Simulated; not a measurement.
An input:

Input:
```yaml
crystal:
  lattice:
    - [0.0, 2.6130505475, 2.6130505475]
    - [2.6130505475, 0.0, 2.6130505475]
    - [2.6130505475, 2.6130505475, 0.0]
  atoms:
    - { symbol: N, position: [0.25, 0.25, 0.25] }
    - { symbol: Y, position: [0.0, 0.0, 0.0] }
kpoints:
  mp_grid: { grid: [9, 9, 9] }
  band_path:
    path:
      - [[0.0, 0.0, 0.0], [0.5, 0.0, 0.5], [0.625, 0.25, 0.625]]  # Γ-X-U
      - [[0.375, 0.375, 0.75], [0.0, 0.0, 0.0], [0.5, 0.5, 0.5], [0.5, 0.25, 0.75], [0.5, 0.0, 0.5]]  # K-Γ-L-W-X
      - [VBM, CBM]
    npoints: 18
basis: { xc_grid: 2 }
hamiltonian:
  xc: pbesol
  pseudopotentials: { kind: paw }
scf:
  n_extra_bands: 8
  convergence: { dr2_threshold: 0.0000000001 }
  occupations: { method: fixed }
checkpoint: { write: static.run }
output:
  forces: true
  stress: true
  eigenvalues: true
  cutoff_correction: 700 eV
  dos:
    e_range: [-15.0, 12.0]
    de: 0.05
    nscf_kmesh: { grid: [14, 14, 14] }
    projected: { site_lists: { cell: [N, Y] } }
```

Task: How many symmetry operations and irreducible k-points will the run report?

Result: 24 operations, 35 of 729 k-points.

Task: With a cutoff of 420 eV, how many plane waves at Γ?

Result: 725.

It took about 8 core-seconds (a rough figure) on shared server cores.

Space group F-43m (zinc blende). The start of the workflow was typed in or built on a structure type; the Crystallography Open Database copy checked does not list it. COD files the formula under space group No. 225, so this cell is another polymorph or a model. Whether it is the stable phase at ambient conditions was not checked. The cell was relaxed with PBEsol under the symmetry of its start; whether a distortion lowers the energy is not shown. No spin polarisation was allowed.

Potentials: the later of the program's two PAW sets.

The program is a plane-wave DFT code.
